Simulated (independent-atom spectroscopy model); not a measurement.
# Microprobe k-ratios of Nd₂SO₂

Material: Nd₂SO₂, density 6.395 g/cm³ (from a cell in the Crystallography Open Database). k-ratios are calculated against notional pure-element standards by Monte Carlo with 8000 tracks; absorption is included, secondary fluorescence is not, and H to Be give no line. Absorption of lines under 1 keV comes from tables that are poor there, so their k-ratios are uncertain by tens of per cent; lines near an edge of the matrix are ill-defined too.

Beam 15 keV at normal incidence, take-off angle 40°.

```tsv
line	mass share (%)	k-ratio	k / mass fraction	escaping fraction	mean depth (nm)
Nd Lα	81.8	0.754	0.92	0.95	220
S Kα	9.1	0.0784	0.86	0.66	260
O Kα	9.1	0.0663	0.73	0.37	300
```

Run: 0.63 s of CPU time on 1 thread of Intel(R) Xeon(R) Processor @ 2.60GHz (shared host), peak memory 0.87 GiB. The time includes the standards where they had not yet been cached.
